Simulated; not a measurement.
Data:

SnTe:
```xyz
2
Lattice="4.2646 0.0000 0.0000 -2.1323 3.6932 0.0000 0.0000 0.0000 4.1769" Properties=species:S:1:pos:R:3 pbc="T T T"
Sn     0.0000     0.0000     0.0000
Te     2.1323     1.2311     2.0885
```

This is the PBE-relaxed structure.

**Question.** All from PBE (plane waves, PAW), unless another level is named. Estimate the electronic character.

**Answer.** metallic (no gap).

**Question.** What about the formation energy from the elements (no fitted shifts)?

**Answer.** -0.16 eV/atom.

**Question.** Next, the density of states at the Fermi level?

**Answer.** 0.33 states/eV per atom (mean over ±0.08 eV).

Space group P-6m2. A made-up cell: these elements were put on the sites of a structure type; neither database checked (COD, Materials Project) lists it. It is not the phase usual at ambient conditions (space group No. 225). Symmetry was held in the PBE relaxation; whether a distortion lowers the energy is not shown. The references are the lowest solids computed at this level, not always the standard phases. Spin–orbit coupling is left out wherever it is not named.

Potentials: the later of the program's two PAW sets.
